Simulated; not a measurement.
Theory: DFT PBE, scalar-relativistic, plane waves, PAW. All cells share a 420 eV cutoff and Γ-centred k meshes spaced at most about 0.3 Å⁻¹ (about 0.25 or finer for metals, 2π included). No spin polarisation.

Temperature and zero-point effects are left out.

Question: Which of these relaxed structures of SnTe₃ is the lowest in energy?
A.

```cif
data_structure
_symmetry_space_group_name_H-M 'Pm-3m'
_symmetry_Int_Tables_number 221
_cell_length_a 4.8863
_cell_length_b 4.8863
_cell_length_c 4.8863
_cell_angle_alpha 90.000
_cell_angle_beta 90.000
_cell_angle_gamma 90.000
_cell_volume 116.67
loop_
_atom_site_label
_atom_site_type_symbol
_atom_site_symmetry_multiplicity
_atom_site_Wyckoff_symbol
_atom_site_fract_x
_atom_site_fract_y
_atom_site_fract_z
_atom_site_occupancy
Sn1 Sn 1 a 0.00000 0.00000 0.00000 1
Te1 Te 3 c 0.00000 0.50000 0.50000 1
```

B.

```cif
data_structure
_symmetry_space_group_name_H-M 'P6_3/mmc'
_symmetry_Int_Tables_number 194
_cell_length_a 6.8209
_cell_length_b 6.8209
_cell_length_c 5.8739
_cell_angle_alpha 90.000
_cell_angle_beta 90.000
_cell_angle_gamma 120.000
_cell_volume 236.67
loop_
_atom_site_label
_atom_site_type_symbol
_atom_site_symmetry_multiplicity
_atom_site_Wyckoff_symbol
_atom_site_fract_x
_atom_site_fract_y
_atom_site_fract_z
_atom_site_occupancy
Sn1 Sn 2 d 0.66667 0.33333 0.25000 1
Te1 Te 6 h 0.35147 0.17574 0.75000 1
```

C.

```cif
data_structure
_symmetry_space_group_name_H-M 'Pmmn:1'
_symmetry_Int_Tables_number 59
_cell_length_a 5.0314
_cell_length_b 6.4011
_cell_length_c 8.5449
_cell_angle_alpha 90.000
_cell_angle_beta 90.000
_cell_angle_gamma 90.000
_cell_volume 275.21
loop_
_atom_site_label
_atom_site_type_symbol
_atom_site_symmetry_multiplicity
_atom_site_Wyckoff_symbol
_atom_site_fract_x
_atom_site_fract_y
_atom_site_fract_z
_atom_site_occupancy
Sn1 Sn 2 a 0.00000 0.00000 0.87915 1
Te1 Te 2 b 0.50000 0.00000 0.08125 1
Te2 Te 4 e 0.00000 0.24951 0.41623 1
```

Answer: C. The next of these, B, lies 214 meV/atom higher. Forms: C Pmmn; B Ni3Sn (D0_19) type, P6_3/mmc; A Cu3Au (L1_2) type, Pm-3m. Counting Te atoms around Sn (those within 1.25 times the shortest such distance or 1.15 times the sum of covalent radii; the shortest distance is added where it exceeds 1.18 times the sum of covalent radii): C has Sn 4; B has Sn 12 from 3.4 Å; A has Sn 12 from 3.5 Å. C holds Te–Te chains (shortest 2.89 Å) (bonds between like non-metal atoms; other contacts aren't counted). All come from invented guesses. The lowest form computed isn't among them: it has space group P4/mmm (No. 123), 32.9 Å³/atom and lies 80 meV/atom below the best shown.

Weakly bound directions are ill-defined at this level, which has no dispersion term (Pmmn), and this can change margins and order among such cells. These runs have no spin–orbit coupling, which can matter for Te. Cells relaxed within their symmetry can be saddle points. Some structure types and database cells were kept out of the candidates from the start, so a known form may be missing.
